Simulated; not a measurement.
CsH under compression: one row to predict

The cell was reached from a generator's guess, though it ends in a space group that the part of the Crystallography Open Database at hand lists for this formula.

Level of theory: DFT PBE, scalar-relativistic, plane waves, PAW. Plane waves to 420 eV, an 8×8×8 mesh through Γ for the 2-atom cell and 0.02 eV Gaussian smearing; no spin polarisation.

```cif
data_structure
_symmetry_space_group_name_H-M 'P 1'
_symmetry_Int_Tables_number 1
_cell_length_a 4.5585
_cell_length_b 4.5585
_cell_length_c 4.5585
_cell_angle_alpha 60.000
_cell_angle_beta 60.000
_cell_angle_gamma 60.000
_cell_volume 66.98
loop_
_atom_site_label
_atom_site_type_symbol
_atom_site_fract_x
_atom_site_fract_y
_atom_site_fract_z
_atom_site_occupancy
Cs1 Cs 0.00000 0.00000 0.00000 1
H1 H 0.50000 0.50000 0.50000 1
```

The cell was set to several volumes, with shape and atoms relaxed at each where symmetry leaves them free. Pressure is positive in compression, and energies count from the lowest row.

```
row  V (Å³/atom)  P (GPa)  ΔE (meV/atom)  gap on mesh (eV)
  1       29.472     1.39           15.1              2.21
  2       30.477     0.95            7.8              2.26
  3       31.482        ?              ?                 ?
  4       32.487     0.24            0.6              2.33
  5       33.491    -0.05            0.0              2.36
  6       34.496    -0.30            1.1              2.39
  7       35.501    -0.51            3.7              2.41
  8       36.840    -0.75            9.0              2.44
```

Task: Find B = −V·ΔP/ΔV from rows 4 and 6 and from rows 1 and 2, and from the two its slope B′ and its value B0 at zero pressure.

Result: Rows 4 and 6 give −(32.487 + 34.496)/2 × (-0.30 − (0.24))/(34.496 − 32.487) = 9.0 GPa at a mean pressure of -0.03 GPa. Rows 1 and 2 give −(29.472 + 30.477)/2 × (0.95 − (1.39))/(30.477 − 29.472) = 13.1 GPa at a mean pressure of 1.17 GPa. So B′ = (13.1 − 9.0)/(1.17 − (-0.03)) = 3.42 and B0 = 9.0 − 3.42 × (-0.03) = 9.1 GPa. A third-order Birch–Murnaghan fit to all the energies gives B0 = 9.1 GPa and B′ = 3.7.

Task: Estimate the pressure and energy of row 3.

Result: From row 5, V0 = 33.491 × (1 + (-0.05)/9.1) = 33.307 Å³/atom. Murnaghan's form P = (B0/B′)·[(V0/V)^B′ − 1] gives (9.1/3.42) × [(33.307/31.482)^3.42 − 1] = 0.57 GPa; the computed pressure is 0.57 GPa, so the estimate is off by 0.00 GPa. The work of compression from row 4, with the mean of the two pressures, gives ΔE = 0.6 + (0.57 + 0.24)/2 × (32.487 − 31.482)/160.2 × 1000 = 3.1 meV/atom (1 eV/Å³ = 160.2 GPa); the computed value is 3.1 meV/atom.

Task: Fit the gap against pressure through the other rows and estimate it at the computed pressure of row 3.

Result: Over the 7 rows the mean pressure is 0.1386 GPa and the mean gap is 2.343 eV. The sums of products of deviations are S_xx = 3.673 and S_xy = -0.3886, so the slope is -0.3886/3.673 = -0.1058 (r = -1.00, rms misfit 0.00 eV). At 0.57 GPa the line gives 2.343 + (-0.1058) × (0.57 − 0.1386) = 2.30 eV. The computed value is 2.30 eV, so the line is off by 0.00 eV, no more than the largest miss among the fitted rows (0.00 eV).

Kohn–Sham gaps at this level usually fall short of measured ones. All volumes keep the k mesh of the relaxed cell. A later test with randomly moved atoms came back to the same energy, though modes that don't fit the test's cell weren't probed.

Wall-clock times, where recorded: PBE single point (7 runs, 2 atoms), 1.2 to 1.6 s each; PBE cell relaxation (2 runs, 2 to 6 atoms), 3 to 13 s each. They ran on one thread of Arm Neoverse V1. Launch command: `dft run input.yaml --threads 1 --pin off --max-ram 2560MiB --backend cpu --events-out ev --progress --plain --runs-dir out`. Each time covers all that its run computed. The hosts were shared with other jobs. The program was a development build.
